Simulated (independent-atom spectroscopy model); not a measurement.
# X-ray reflectivity of Co / Au / Si

Model calculation of the specular X-ray reflectivity by Parratt recursion with Névot-Croce roughness and Henke factors; no beam divergence or background; θ is the grazing angle of incidence, not 2θ. Photon energy 6930.3 eV; layers from the top.

| layer | density (g/cm³) | thickness (nm) | roughness of its top (nm) |
| --- | --- | --- | --- |
| Co | 8.87 | 44.8 | 0.98 |
| Au | 18.89 | 6.42 | 0.5 |
| Si | 2.33 | substrate | 0.47 |

```
θ (°)  log₁₀ R
 0.07     0.00
 0.09     0.00
 0.11    -0.01
 0.13    -0.01
 0.15    -0.01
 0.17    -0.01
 0.19    -0.01
 0.21    -0.01
 0.23    -0.01
 0.25    -0.01
 0.27    -0.02
 0.29    -0.02
 0.31    -0.02
 0.33    -0.02
 0.35    -0.03
 0.37    -0.03
 0.39    -0.03
 0.41    -0.04
 0.43    -0.05
 0.45    -0.09
 0.47    -0.46
 0.49    -0.31
 0.51    -1.71
 0.53    -0.35
 0.55    -0.73
 0.57    -0.78
 0.59    -0.45
 0.61    -0.69
 0.63    -1.05
 0.65    -0.64
 0.67    -0.66
 0.69    -1.04
 0.71    -1.13
 0.73    -0.87
 0.75    -0.94
 0.77    -1.34
 0.79    -1.53
 0.81    -1.25
 0.83    -1.29
 0.85    -1.70
```

The reflectivity stays below one half from 0.47° on. Away from its ends the grid shows 6 minima deeper than 0.02 in log₁₀ R, and log₁₀ R is -1.7 at 0.85°.
